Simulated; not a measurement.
A run. Input:

Input:
```yaml
crystal:
  lattice:
    - [2.2902475598, -3.8713285417, 0.0]
    - [2.2902475598, 3.8713285417, 0.0]
    - [0.0, 0.0, 4.5833298273]
  atoms:
    - { symbol: Ga, position: [0.6563289696, 0.3436710304, 0.417658977] }
    - { symbol: Ga, position: [0.3436710304, 0.6563289696, 0.582341023] }
    - { symbol: Ga, position: [0.8436710304, 0.1563289696, 0.917658977] }
    - { symbol: Ga, position: [0.1563289696, 0.8436710304, 0.082341023] }
kpoints:
  mp_grid: { grid: [10, 10, 9] }
  band_path:
    path:
      - [[0.0, 0.0, 0.0], [-0.5, 0.5, 0.0], [-0.3374953168, 0.6625046832, 0.0]]  # Γ-Y-C_0
      - [[0.3374953168, 0.3374953168, 0.0], [0.0, 0.0, 0.0], [0.0, 0.0, 0.5], [0.3374953168, 0.3374953168, 0.5]]  # Σ_0-Γ-Z-A_0
      - [[-0.3374953168, 0.6625046832, 0.5], [-0.5, 0.5, 0.5], [-0.5, 0.5, 0.0]]  # E_0-T-Y
      - [[0.0, 0.0, 0.0], [0.0, 0.5, 0.0], [0.0, 0.5, 0.5], [0.0, 0.0, 0.5], [-0.5, 0.5, 0.5]]  # Γ-S-R-Z-T
    npoints: 10
basis: { xc_grid: 2 }
hamiltonian:
  xc: pbe
  pseudopotentials: { kind: paw }
scf:
  n_extra_bands: 8
  convergence: { dr2_threshold: 0.0000000001 }
  occupations: { method: gaussian, width: 0.1 }
checkpoint: { write: metal.run }
output:
  forces: true
  stress: true
  eigenvalues: true
  cutoff_correction: 700 eV
  dos:
    e_range: [-15.0, 12.0]
    de: 0.05
    nscf_kmesh: { grid: [16, 16, 14] }
    projected: { site_lists: { cell: [Ga] } }
```

Output (shortened):

```
Pseudopotential: Ga, paw, valence charge 13
Functional definition: PBE
Crystal: 4 atoms, lattice volume = 81.274 Å³
Basis set: ecut = 420 eV, 1601 PW (Γ), exchange–correlation on 64×64×64 points (8 copies of the dense FFT grid, shifted against one another)
Bands: 34, of which v1, the nominal top of the filled ones, is band 26 counted from 1 (25 counted from 0)
Symmetry: 8 space group operations
Space group: Cmce (ITA 64), of the structure as read, at distance tolerance 4.3e-5 Å
k-points: 155 of 900
SCF iter   1: F=—  HF=-15132.081521 eV  |F-HF|=—  |Δ(HF+E_count)|=         —  Δρ=1.29e-3  dr2=1.37e-3  ethr=1.77e-3  ⟨swp⟩=5.5  Hψ=20291  notcnv=0  defer=37
preconditioner: auto → Kerker (q_TF=auto, 2.533 Å⁻¹)
SCF iter   2: F=—  HF=-15132.080052 eV  |F-HF|=—  |Δ(HF+E_count)|=   1.47e-3  Δρ=8.29e-4  dr2=5.69e-4  ethr=2.63e-6  ⟨swp⟩=2.0  Hψ=9678  notcnv=0  defer=51
SCF iter   3: F=—  HF=-15132.080007 eV  |F-HF|=—  |Δ(HF+E_count)|=   4.47e-5  Δρ=4.48e-4  dr2=2.19e-4  ethr=1.09e-6  ⟨swp⟩=2.0  Hψ=8057  notcnv=0  defer=51
SCF iter   4: F=—  HF=-15132.080036 eV  |F-HF|=—  |Δ(HF+E_count)|=   2.92e-5  Δρ=1.74e-4  dr2=1.97e-5  ethr=4.20e-7  ⟨swp⟩=2.0  Hψ=5853  notcnv=0  defer=51
SCF iter   5: F=—  HF=-15132.080040 eV  |F-HF|=—  |Δ(HF+E_count)|=   3.95e-6  Δρ=5.38e-5  dr2=2.26e-6  ethr=3.78e-8  ⟨swp⟩=2.0  Hψ=8951  notcnv=0  defer=51
SCF iter   6: F=—  HF=-15132.080037 eV  |F-HF|=—  |Δ(HF+E_count)|=   2.95e-6  Δρ=1.13e-5  dr2=1.53e-7  ethr=4.35e-9  ⟨swp⟩=2.0  Hψ=5853  notcnv=0  defer=51
SCF iter   7: F=—  HF=-15132.080038 eV  |F-HF|=—  |Δ(HF+E_count)|=   6.11e-8  Δρ=4.86e-6  dr2=3.09e-8  ethr=2.94e-10  ⟨swp⟩=2.0  Hψ=5856  notcnv=0  defer=51
SCF iter   8: F=—  HF=-15132.080038 eV  |F-HF|=—  |Δ(HF+E_count)|=   8.40e-9  Δρ=2.60e-6  dr2=4.09e-9  ethr=5.94e-11  ⟨swp⟩=2.0  Hψ=5853  notcnv=0  defer=51
SCF iter  10: F=-15132.080038 eV  HF=-15132.080038 eV  |F-HF|=1.09e-11  |Δ(HF+E_count)|=  1.46e-11  Δρ=7.95e-8  dr2=4.28e-12  ethr=1.00e-12  ⟨swp⟩=7.5  Hψ=21920  notcnv=0
SCF 1 converged in 10 iterations: F = -15132.080038 eV  dr2 = 4.28e-12
NSCF: frozen V_eff on 114 k-points
NSCF: frozen V_eff on 584 k-points
SCF converged after 10 iterations
Free energy (F): -15132.080038 eV
Harris-Foulkes:  -15132.080038 eV  (|F-HF|=1.09e-11)
Internal energy: -15132.075246 eV  (E = F + TS)
E sigma→0 (E₀):  -15132.077642 eV
Entropy (-TS):   -0.004791 eV (-1.198 meV/atom)
Estimated correction to a cutoff of 700 eV: -0.006087 eV
Fermi energy:    8.560586 eV
--- Per-component energies (eV) ---
  E_band       = -200.624569
  E_kinetic    = 459.856716
  E_local      = -7695.385653  (includes V_loc(G=0)·N_el)
  E_nonlocal   = 1690.546327
  E_hartree    = 3602.365691
  E_xc         = -276.773725
  E_vxc        = -231.963606  (∫ρ·V_xc dr)
  E_paw        = -7945.557198  (= ΣΔE_a)
  E_vpaw       = -1628.409325  (= ΣTr[D̂ρ^β])
  E_aug_tail   = -0.000466  (compensation charges beyond the density's cutoff)
  E_ewald      = -4967.126937
  E_smearing   = -0.004791  (= −TS)
  E_closure    = 0.000000  (closes the sum)
  Σ components = -15132.080038   (vs F -15132.080038, Δ=0.00e0)
  [band-id]    e_kinetic+e_local+e_nonlocal+2·e_hartree+e_vxc+e_vpaw+e_augmentation_tail = -200.624625   (vs E_band -200.624569, Δ=-5.64e-5)
--- Forces (eV/Å), atoms counted from 1 ---
  atom   1  Ga     0.00000000     0.00007361     0.00000977
  atom   2  Ga     0.00000000    -0.00007361    -0.00000977
  atom   3  Ga     0.00000000    -0.00007361     0.00000977
  atom   4  Ga     0.00000000     0.00007361    -0.00000977
  max |Σ_I F_I| component: 9.71e-17 eV/Å
--- Stress (GPa, compression-positive) ---
        0.001628       0.000000       0.000000
        0.000000      -0.001043       0.000000
        0.000000       0.000000       0.003299
  P = ⅓ Tr σ = 0.0013 GPa (0.013 kbar)
--- Band table (eV; the first three rows and the last of 155) ---
  k-point 0: bands = ["-6.4798", "-6.4726", "-6.4440", "-6.4288", "-6.4092", "-6.3884", "-6.3283", "-6.2892", "-6.2625", "-6.2490", "-6.2413", "-6.2309", "-6.2238", "-6.1886", "-6.1728", "-6.1193", "-6.0775", "-6.0646", "-6.0439", "-5.9666", "-2.1905", …
  k-point 1: bands = ["-6.4791", "-6.4739", "-6.4378", "-6.4338", "-6.4090", "-6.3844", "-6.3304", "-6.3095", "-6.2645", "-6.2493", "-6.2428", "-6.2218", "-6.2115", "-6.1829", "-6.1825", "-6.1101", "-6.0772", "-6.0642", "-6.0448", "-5.9699", "-2.1018", …
  k-point 2: bands = ["-6.4836", "-6.4570", "-6.4435", "-6.4381", "-6.4079", "-6.3820", "-6.3369", "-6.3175", "-6.2894", "-6.2781", "-6.2179", "-6.2112", "-6.2002", "-6.1793", "-6.1727", "-6.0932", "-6.0759", "-6.0640", "-6.0475", "-5.9803", "-1.8357", …
  k-point 154: bands = ["-6.5084", "-6.4888", "-6.4299", "-6.4213", "-6.4212", "-6.4077", "-6.3763", "-6.3511", "-6.2801", "-6.2538", "-6.1929", "-6.1878", "-6.1571", "-6.1478", "-6.1444", "-6.1263", "-6.0713", "-6.0603", "-6.0260", "-6.0107", "0.8292", …
```

Cost: very roughly 80 core-seconds on shared cores.

Symmetry was held in the PBE relaxation. Scalar-relativistic: spin–orbit coupling is off unless named, which matters more the heavier the elements.

Potentials: the later of the program's two PAW sets.

The program is a plane-wave DFT code.
